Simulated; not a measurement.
A starting guess for Ir:

```
CELL_PARAMETERS angstrom
      0.00000     2.82181     2.82181
      2.82181     0.00000     2.82181
      2.82181     2.82181     0.00000
ATOMIC_POSITIONS crystal
  Ir 0.00000 0.00000 0.00000
  Ir 0.25000 0.25000 0.25000
```

Task: What pressure does the unnamed program at the PBEsol level (PAW) find here?

Result: -12.6 GPa.

Task: Cell and atoms are relaxed under the start's symmetry. What changes?

Result: The volume shrinks by 7.1 % and the energy changes by -68 meV/atom; space group Fd-3m. Structure at the end of this first relaxation, on a coarse k-mesh:
```
CELL_PARAMETERS angstrom
      0.00000     2.75326     2.75326
      2.75326     0.00000     2.75326
      2.75326     2.75326     0.00000
ATOMIC_POSITIONS crystal
  Ir 0.00000 0.00000 0.00000
  Ir 0.25000 0.25000 0.25000
```

The start of the workflow was typed in or built on a structure type; neither database checked (COD, Materials Project) lists it. It is not the phase usual at ambient conditions (space group No. 225). The PBEsol relaxation kept the symmetry of its start; its stability against distortions is not shown here. No spin polarisation was allowed. Spin–orbit coupling is left out wherever it is not named.

Potentials: the earlier of the program's two PAW sets. The files were generated under PBE; for other functionals the program regenerates the frozen cores, and for LDA and PBEsol the local potential too.
